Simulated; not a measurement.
# Property card for MoPd

MoPd:
```yaml
crystal:
  lattice:
    - [0.00000, 2.59187, 2.59187]
    - [2.59187, 0.00000, 2.59187]
    - [2.59187, 2.59187, 0.00000]
  atoms:
    - { symbol: Pd, position: [0.00000, 0.00000, 0.00000] }
    - { symbol: Mo, position: [0.50000, 0.50000, 0.50000] }
```

Space group Fm-3m (No. 225), rock salt; conventional cell a = b = c = 5.184 Å, α = β = γ = 90.00°.

Method: r²SCAN in a plane-wave PAW code. Structure relaxed to zero pressure with the same functional. Other levels are named where they apply.

Cell and energy:

```json
{
 "volume_per_atom": "17.41 Å³",
 "density": "9.65 g/cm³",
 "Formation energy from the elements (no fitted shifts)": "1.17 eV/atom"
}
```

Electronic structure:

```json
{
 "electronic_character": "metallic (no gap)",
 "Density of states at the Fermi level": "1.5 states/eV per atom (mean over ±0.08 eV)",
 "Gap with spin–orbit coupling": "none (metallic)"
}
```

Mechanics:

```json
{
  "Bulk modulus (Birch–Murnaghan fit)": "184 GPa",
  "Pressure derivative B′": "4.7",
  "Elastic constants (relaxed ions, GPa)": "C11 = 278, C12 = 137, C44 = -6.4",
  "mechanical_stability": "unstable (C has a negative eigenvalue)"
}
```

Charges:

```json
{
 "bader_charges": "Pd -0.94, Mo +0.94 e"
}
```

The start of the workflow was typed in or built on a structure type; neither database checked (COD, Materials Project) lists it. The rock-salt cell is hypothetical. The r²SCAN relaxation kept the symmetry of its start. No spin polarisation was allowed. The volume moved by 15 % from the start of the relaxation. Its formation energy is positive at this level, so it is unstable against the elements, and with C44 below zero it is not metastable either. As this level gives no gap, shear constants depend on the k-mesh and smearing (Fermi–Dirac, 0.1 eV here). The references are fcc Pd and bcc Mo at the same level. Spin–orbit coupling is left out wherever it is not named.

Potentials: the earlier of the program's two PAW sets. The files were generated under PBE; for other functionals the program regenerates the frozen cores, and for LDA and PBEsol the local potential too.
